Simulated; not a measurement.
## NiS, single point

NiS is taken in the coordinates of a database entry, unrelaxed (space group R3m), 6 atoms in the cell. Forces or pressure are large there, so the entry is far from the computed equilibrium and may be faulty or of a sample under other conditions. Source: COD entry 1011038; it may be a high-temperature, high-pressure or metastable form.

Method: DFT, PBE, PAW, plane waves, scalar-relativistic.

Input file:

```yaml
crystal:
  lattice:
    - [4.79857516, 2.77045866, 1.05254195]
    - [-4.79857516, 2.77045866, 1.05254195]
    - [0.0, -5.54091733, 1.05254195]
  atoms:
    - { symbol: Ni, position: [0.0, 0.67, 0.0], spin: 2.0 }
    - { symbol: Ni, position: [0.67, 0.0, 0.0], spin: -2.0 }
    - { symbol: Ni, position: [0.0, 0.0, 0.67], spin: -2.0 }
    - { symbol: S, position: [0.57, 0.3, 0.3] }
    - { symbol: S, position: [0.3, 0.3, 0.57] }
    - { symbol: S, position: [0.3, 0.57, 0.3] }
magnetization:
  spin_polarized: true
hamiltonian:
  xc: pbe
  pseudopotentials: { kind: paw }
basis:
  ecutwfc: 420
kpoints:
  mp_grid: { grid: [6, 6, 6] }
scf:
  occupations: { method: fermi_dirac, width: 0.03 }
  lower_state_search: "off"
output:
  forces: true
  stress: true
```

What the program printed (shortened):

```
Pseudopotentials: kind: paw
Pseudopotential: Ni, paw, valence charge 18, recommended cutoff 420 eV (normal), Ni.paw
Pseudopotential: S, paw, valence charge 6, recommended cutoff 420 eV (normal), S.paw
Functional definition: PBE
Crystal: 6 atoms, lattice volume = 83.957 Å³
Basis set: ecut = 420 eV, 1671 PW (Γ), exchange–correlation on 80×80×80 points (8 copies of the dense FFT grid, shifted against one another)
Bands: 47, of which v1, the nominal top of the filled ones, is band 36 counted from 1 (35 counted from 0)
Symmetry: 2 space group operations
Space group: Cm (ITA 8), of the structure as read, at distance tolerance 4.4e-5 Å
Magnetic group: BNS 8.32 (UNI 39), of the structure as read, at distance tolerance 4.4e-5 Å
k-points: 68 of 216 (time reversal used)
Non-local potential: Ni, projectors of the file, l = 0: 3, l = 1: 2, l = 2: 3, l = 3: 1
Non-local potential: S, projectors of the file, l = 0: 2, l = 1: 2, l = 2: 2
Initial density: superposition of atomic densities (chi_scale 0.1, normalization cell)
Starting moments: Σ|m| = 6 μB on 3 of 6 sites
Initial wavefunctions: pseudopotential atomic-orbital guess
Functional: x = pbe(κ = 0.804, μ = 0.2195149727645171), c = pbe(β = 0.06672455060314922)
SCF iter   1: F=—  HF=-20225.066610 eV  |F-HF|=—  |Δ(HF+E_count)|=         —  Δρ=1.68e-1 (↑1.68e-1 ↓1.20e-1)  dr2=1.53e1  dr2_m=1.18e1  M=-0.469 μB ∫|m|=1.756 μB  β_m=0.30  ethr=3.10e-3  ⟨swp⟩=6.1  Hψ=25056  notcnv=0  defer=9
preconditioner: auto → Kerker (q_TF=auto, 2.659 Å⁻¹)  [metal: Δε(μ)=0.009 eV  Ē_g=9.731 eV  σ=0.030 eV  W_gap=0.08  n_scr=30 (ndim 8)  ℏωp=28.1 eV  f_vac=0.000  D(μ)=3.68/eV (n_scr^D=30)]
spin=Collinear: Kerker preconditioning applied to the charge; magnetization (m = ρ↑ − ρ↓) channel mixes plain (no charge-response kernel on spin).
SCF iter   2: F=—  HF=-20223.807425 eV  |F-HF|=—  |Δ(HF+E_count)|=    1.26e0  Δρ=9.71e-2 (↑7.69e-2 ↓9.71e-2)  dr2=1.43e0  dr2_m=5.25e0  M=-1.150 μB ∫|m|=3.181 μB  β_m=0.30  ethr=3.10e-3  ⟨swp⟩=3.0  Hψ=13956  notcnv=0  defer=430
Mixer restart at iter 2: flushing history
spin-set hold released at iteration 2 (the charge has settled, or the pull on large starting moments outlasts its swing): the magnetisation degrees of freedom join the quasi-Newton model from the next iteration; the mixer history was flushed
SCF iter   3: F=—  HF=-20223.987275 eV  |F-HF|=—  |Δ(HF+E_count)|=   1.80e-1  Δρ=1.04e-1 (↑1.04e-1 ↓7.07e-2)  dr2=1.85e0  dr2_m=5.58e0  M=-0.509 μB ∫|m|=2.295 μB  β_m=0.65  ethr=1.98e-3  ⟨swp⟩=2.2  Hψ=10944  notcnv=0  defer=400
SCF iter   4: F=—  HF=-20224.782519 eV  |F-HF|=—  |Δ(HF+E_count)|=   7.95e-1  Δρ=9.14e-2 (↑3.39e-2 ↓9.14e-2)  dr2=8.00e0  dr2_m=1.39e0  M=-1.274 μB ∫|m|=2.183 μB  β_m=0.74  ethr=1.98e-3  ⟨swp⟩=3.0  Hψ=10869  notcnv=0  defer=400
SCF iter   5: F=—  HF=-20239.642613 eV  |F-HF|=—  |Δ(HF+E_count)|=    1.49e1  Δρ=3.28e-1 (↑3.28e-1 ↓3.13e-1)  dr2=3.19e2  dr2_m=5.45e-1  M=0.258 μB ∫|m|=0.462 μB  β_m=0.21  ethr=1.98e-3  ⟨swp⟩=4.0  Hψ=15571  notcnv=0  defer=389  recentre
SCF iter   6: F=—  HF=-20224.552275 eV  |F-HF|=—  |Δ(HF+E_count)|=    1.51e1  Δρ=2.78e-2 (↑1.55e-2 ↓2.78e-2)  dr2=1.42e-1  dr2_m=3.49e-1  M=-0.378 μB ∫|m|=1.244 μB  β_m=0.34  ethr=1.98e-3  ⟨swp⟩=4.0  Hψ=17155  notcnv=0  defer=350
SCF iter   7: F=—  HF=-20224.619193 eV  |F-HF|=—  |Δ(HF+E_count)|=   6.69e-2  Δρ=9.68e-3 (↑6.04e-3 ↓9.68e-3)  dr2=6.80e-2  dr2_m=2.47e-2  M=-0.170 μB ∫|m|=0.589 μB  β_m=0.67  ethr=1.97e-4  ⟨swp⟩=2.3  Hψ=10446  notcnv=0  defer=394
SCF iter   8: F=—  HF=-20224.647277 eV  |F-HF|=—  |Δ(HF+E_count)|=   2.81e-2  Δρ=9.96e-3 (↑3.34e-3 ↓9.96e-3)  dr2=5.10e-2  dr2_m=2.74e-2  M=0.107 μB ∫|m|=0.249 μB  β_m=0.64  ethr=9.44e-5  ⟨swp⟩=2.8  Hψ=13353  notcnv=0  defer=392
SCF iter   9: F=—  HF=-20224.654702 eV  |F-HF|=—  |Δ(HF+E_count)|=   7.43e-3  Δρ=4.12e-3 (↑2.20e-3 ↓4.12e-3)  dr2=2.42e-2  dr2_m=1.80e-3  M=0.027 μB ∫|m|=0.045 μB  β_m=0.82  ethr=7.09e-5  ⟨swp⟩=2.6  Hψ=8668  notcnv=0  defer=392
SCF iter  10: F=—  HF=-20224.654036 eV  |F-HF|=—  |Δ(HF+E_count)|=   6.67e-4  Δρ=1.36e-3 (↑1.33e-3 ↓1.36e-3)  dr2=7.40e-4  dr2_m=1.08e-3  M=-0.004 μB ∫|m|=0.090 μB  β_m=0.80  ethr=3.36e-5  ⟨swp⟩=2.0  Hψ=6645  notcnv=0  defer=392
SCF iter  11: F=—  HF=-20224.654459 eV  |F-HF|=—  |Δ(HF+E_count)|=   4.23e-4  Δρ=1.44e-3 (↑1.44e-3 ↓1.33e-3)  dr2=2.87e-3  dr2_m=6.28e-4  M=-0.001 μB ∫|m|=0.064 μB  β_m=0.80  ethr=1.03e-6  ⟨swp⟩=2.0  Hψ=11529  notcnv=0  defer=386
SCF iter  12: F=—  HF=-20224.654436 eV  |F-HF|=—  |Δ(HF+E_count)|=   2.24e-5  Δρ=6.43e-4 (↑6.43e-4 ↓5.26e-4)  dr2=4.93e-4  dr2_m=1.40e-4  M=0.016 μB ∫|m|=0.018 μB  β_m=0.82  ethr=1.03e-6  ⟨swp⟩=2.0  Hψ=9601  notcnv=0  defer=386
SCF iter  13: F=—  HF=-20224.654404 eV  |F-HF|=—  |Δ(HF+E_count)|=   3.22e-5  Δρ=3.99e-4 (↑3.99e-4 ↓3.96e-4)  dr2=1.16e-4  dr2_m=9.34e-5  M=0.018 μB ∫|m|=0.019 μB  β_m=0.91  ethr=6.84e-7  ⟨swp⟩=1.6  Hψ=6946  notcnv=0  defer=386
SCF iter  14: F=—  HF=-20224.654444 eV  |F-HF|=—  |Δ(HF+E_count)|=   4.00e-5  Δρ=4.36e-4 (↑4.36e-4 ↓4.16e-4)  dr2=4.82e-4  dr2_m=1.49e-5  M=0.009 μB ∫|m|=0.010 μB  β_m=0.95  ethr=1.61e-7  ⟨swp⟩=2.0  Hψ=7637  notcnv=0  defer=386
SCF iter  15: F=—  HF=-20224.654430 eV  |F-HF|=—  |Δ(HF+E_count)|=   1.44e-5  Δρ=1.69e-4 (↑4.06e-5 ↓1.69e-4)  dr2=1.67e-5  dr2_m=4.83e-6  M=0.005 μB ∫|m|=0.005 μB  β_m=0.87  ethr=1.61e-7  ⟨swp⟩=2.0  Hψ=7762  notcnv=0  defer=386
SCF iter  16: F=—  HF=-20224.654438 eV  |F-HF|=—  |Δ(HF+E_count)|=   8.30e-6  Δρ=4.57e-5 (↑4.33e-5 ↓4.57e-5)  dr2=8.14e-7  dr2_m=1.27e-6  M=0.003 μB ∫|m|=0.003 μB  β_m=0.87  ethr=2.31e-8  ⟨swp⟩=2.3  Hψ=9010  notcnv=0  defer=386
SCF iter  17: F=—  HF=-20224.654438 eV  |F-HF|=—  |Δ(HF+E_count)|=   4.09e-7  Δρ=3.05e-5 (↑1.11e-5 ↓3.05e-5)  dr2=6.13e-7  dr2_m=2.42e-7  M=0.001 μB ∫|m|=0.001 μB  β_m=0.89  ethr=1.13e-9  ⟨swp⟩=2.3  Hψ=9577  notcnv=0  defer=386
SCF iter  18: F=—  HF=-20224.654438 eV  |F-HF|=—  |Δ(HF+E_count)|=   1.03e-7  Δρ=1.55e-5 (↑1.08e-5 ↓1.55e-5)  dr2=4.84e-7  dr2_m=1.25e-8  M=0.000 μB ∫|m|=0.000 μB  β_m=0.94  ethr=8.52e-10  ⟨swp⟩=1.6  Hψ=7408  notcnv=0  defer=386
iter 19 did not close the SCF: its close was put off for a magnetic moment that had not settled (scf_convergence_deferred on its scf_iter line)
SCF iter  19: F=-20224.654438 eV  HF=-20224.654438 eV  |F-HF|=1.65e-8  |Δ(HF+E_count)|=   1.34e-8  Δρ=2.67e-6 (↑2.16e-6 ↓2.67e-6)  dr2=1.66e-8  dr2_m=2.04e-10  M=0.000 μB ∫|m|=0.000 μB  β_m=0.90  ethr=1.39e-10  ⟨swp⟩=2.9  Hψ=19760  notcnv=0
SCF iter  20: F=-20224.654438 eV  HF=-20224.654438 eV  |F-HF|=5.52e-9  |Δ(HF+E_count)|=  5.02e-10  Δρ=1.44e-6 (↑1.37e-6 ↓1.44e-6)  dr2=6.06e-9  dr2_m=3.06e-12  M=-0.000 μB ∫|m|=0.000 μB  ethr=2.31e-11  ⟨swp⟩=2.0  Hψ=17529  notcnv=0
WARN: the starting moments were not kept: the SCF closed with an absolute magnetisation of 3.6e-6 μB, where they sum to 6 μB in size (3 sites). That is at most 0.1 of that sum. Measured as dr2_m measures the in/out step, that magnetisation stands 6.8e-12 eV from none, at or under the dr2_threshold of 1.0e-7 eV: it is no larger than a step whose dr2_m would equal this threshold. The system may hold no moment; this SCF shows only that its start led to no more than that. [...]
SCF 1 converged in 20 iterations: F = -20224.654438 eV  dr2 = 6.06e-9
  greatest PAW one-centre occupation: 1.001 electrons in one spin orbital (limit 2), on the Ni atom at site 0 (counted from 0), in its partial waves of l = 1
SCF converged after 20 iterations
Magnetization: -0.0000 μB (36.0000 up, 36.0000 down)
Absolute magnetization: 0.0000 μB (∫|ρ↑−ρ↓|, with the PAW one-centre terms)
Spin contamination: 0.0000 ħ² per cell (⟨S²⟩ above its minimum at these occupations)
Per-site moments (μB) at R_I (Å): [(-1.2851e-6, 0.9396), (4.0629e-7, 0.9396), (4.0629e-7, 0.9396), (-2.4459e-7, 0.9396), (-2.4459e-7, 0.9396), (-1.3144e-7, 0.9396)]
Free energy (F): -20224.654438 eV
Harris-Foulkes:  -20224.654438 eV  (|F-HF|=5.52e-9)
Internal energy: -20224.639287 eV  (E = F + TS)
E sigma→0 (E₀):  -20224.646863 eV
Entropy (-TS):   -0.015151 eV (-2.525 meV/atom)
Fermi energy:    12.540423 eV
--- Per-component energies (eV) ---
  E_band       = -1075.704630
  E_kinetic    = 1175.746196
  E_local      = -13614.927173  (includes V_loc(G=0)·N_el)
  E_nonlocal   = 2014.520079
  E_hartree    = 5780.058642
  E_xc         = -544.772192
  E_vxc        = -589.446143  (∫ρ·V_xc dr)
  E_paw        = -6707.167068  (= ΣΔE_a)
  E_vpaw       = -1621.717135  (= ΣTr[D̂ρ^β])
  E_aug_tail   = 0.001468  (compensation charges beyond the density's cutoff)
  E_ewald      = -8328.099240
  E_smearing   = -0.015151  (= −TS)
  E_closure    = 0.000000  (closes the sum)
  Σ components = -20224.654438   (vs F -20224.654438, Δ=0.00e0)
--- Forces (eV/Å), atoms counted from 1 ---
  atom   1  Ni    -0.31797088     0.18358057     0.47187287
  atom   2  Ni     0.31795429     0.18357390     0.47186016
  atom   3  Ni    -0.00000252    -0.36714345     0.47186016
  atom   4  S      2.69098450     1.55362569    -0.47186373
  atom   5  S      0.00001293    -3.10727379    -0.47186374
  atom   6  S     -2.69098464     1.55364071    -0.47186470
  max |Σ_I F_I| component: 6.31e-6 eV/Å
--- Stress (GPa, compression-positive) ---
        5.909465       0.000021       0.000012
        0.000021       5.909490      -0.000007
        0.000012      -0.000007       2.789383
  P = ⅓ Tr σ = 4.8694 GPa (48.694 kbar)
```

The log names the space group Cm, not the crystal's R3m, as the starting moments make like atoms unequal.

The program warns that the starting moments weren't kept.

The run took 27 s on 2 threads of AMD EPYC 9R14, with other jobs on the host, peak memory 0.69 GiB.
